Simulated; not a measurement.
**LiYSe2 under strains and displacements**

Computed with an electronic-structure code, DFT PBEsol, scalar-relativistic, plane waves, PAW.

Plane waves to 420 eV, a k mesh through Γ of 9×9×9 on the computed 4-atom cell and Gaussian smearing (0.02 eV); no spin polarisation.

Reference cell:

```
CELL_PARAMETERS angstrom
2.02966 1.17182 6.45391
-2.02966 1.17182 6.45391
0.00000 -2.34365 6.45391
ATOMIC_POSITIONS crystal
Li 0.50000 0.50000 0.50000
Y 0.00000 0.00000 0.00000
Se 0.75108 0.75108 0.75108
Se 0.24892 0.24892 0.24892
```

Each variant moves atoms of this cell by the vectors given, if any (Å), and then applies a symmetric strain (tensor components, Cartesian axes). The reference cell isn't relaxed at this level. Energies are per atom at zero smearing, counted from the lowest variant. Pressure is positive in compression.

1. strain (xx yy zz yz xz xy, %) 5.04 5.04 2.04 0.00 0.00 0.00; moves: Se3 (0.000, 0.000, -0.042); Se4 (0.000, 0.000, 0.042)
2. strain (xx yy zz yz xz xy, %) -2.97 -2.97 -1.47 0.00 0.00 0.00; moves: Se3 (0.000, 0.000, -0.085); Se4 (0.000, 0.000, 0.085)
3. strain (xx yy zz yz xz xy, %) 3.55 3.55 -5.45 0.00 0.00 0.00; moves: Se3 (0.000, 0.000, 0.354); Se4 (0.000, 0.000, -0.354)
4. strain (xx yy zz yz xz xy, %) -3.38 -3.38 -1.88 0.00 0.00 0.00; moves: Se3 (0.000, 0.000, -0.354); Se4 (0.000, 0.000, 0.354)

Question: Order the variants by energy, lowest first.

Answer: 2 (0.0 meV/atom), 1 (40.1 meV/atom), 3 (191.3 meV/atom), 4 (344.1 meV/atom).

Question: Order them by pressure, highest first.

Answer: 4 (16.75 GPa), 2 (5.43 GPa), 3 (-6.08 GPa), 1 (-6.26 GPa).

Timing: 4 timed runs behind this (PBEsol single point; inputs of 4 atoms) needed 16 to 22 s of wall time each, on one thread (processor not recorded). Launch command: `dft run input.yaml --threads 1 --pin off --max-ram 1331MiB --backend cpu --events-out ev --progress --plain --runs-dir out`. The program was a development build.
